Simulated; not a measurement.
A starting guess for InTe:

```
CELL_PARAMETERS angstrom
      0.00000     3.08000     3.08000
      3.08000     0.00000     3.08000
      3.08000     3.08000     0.00000
ATOMIC_POSITIONS crystal
  In 0.00000 0.00000 0.00000
  Te 0.50000 0.50000 0.50000
```

Problem. What pressure does DFT-PBEsol with PAW potentials find here?

Solution. 0.2 GPa.

Problem. Cell and atoms are relaxed under the start's symmetry. What changes?

Solution. The volume grows by 0.4 % and the energy changes by 0 meV/atom; space group Fm-3m. Structure at the end of this first relaxation, on a coarse k-mesh:
```
CELL_PARAMETERS angstrom
      0.00000     3.08446     3.08446
      3.08446     0.00000     3.08446
      3.08446     3.08446     0.00000
ATOMIC_POSITIONS crystal
  In 0.00000 0.00000 0.00000
  Te 0.50000 0.50000 0.50000
```

The workflow started from an entry of the Crystallography Open Database (COD). Whether it is the stable phase at ambient conditions was not checked. Symmetry was held in the PBEsol relaxation; whether a distortion lowers the energy is not shown. Scalar-relativistic: spin–orbit coupling is off unless named, which matters more the heavier the elements.

Potentials: the later of the program's two PAW sets.
